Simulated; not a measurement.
**As2S: balancing the decomposition**

The calculation used an electronic-structure code, DFT PBE, scalar-relativistic, plane waves, PAW. All cells share a 420 eV cutoff and Γ-centred k meshes spaced at most about 0.3 Å⁻¹ (about 0.25 or finer for metals, 2π included). No spin polarisation.

Energies over the elements count from the elements' standard structures at the same level, with no fitted energy shifts.

These are static total energies at zero pressure. Weakly bound directions are ill-defined at this level, which has no dispersion term (AsS P2_1/c). The reference forms of As and S are held partly by dispersion forces, which this level lacks.

A trial structure of As2S (reached from: Hg2Rh type (P4/mmm); relaxed: space group P4/mmm (No. 123), a = 3.873 Å, c = 4.220 Å) has a formation energy of 0.437 eV/atom. At its composition the lowest mixture among the elements and 5 reference phases computed alike (others may be missing) consists of these:

```json
{"phase": "As (solid)", "source": "element", "ΔE_f (eV/atom)": "-0.001"}
{"phase": "AsS (P2_1/c)", "source": "Materials Project", "ΔE_f (eV/atom)": "-0.147"}
```

The lowest database cell of As (-0.001) lies slightly below the reference, hence the non-zero entry.

Question: Write the balanced decomposition and find its energy per atom, per formula unit and per mole of formula units.

Answer: Balancing As and S gives As2S → As + AsS. The left side holds 3 atoms, and the products take 1/3 (As) and 2/3 (AsS) of them. The mixture therefore lies at 1/3 × (-0.001) + 2/3 × (-0.147) = -0.098 eV/atom. The reaction energy is -0.098 − (0.437) = -0.535 eV/atom. Times 3 atoms that is -1.605 eV per As2S, and times 96.485 it is -155 kJ per mole of As2S. Decomposition is downhill, so the trial structure is unstable against this mixture.
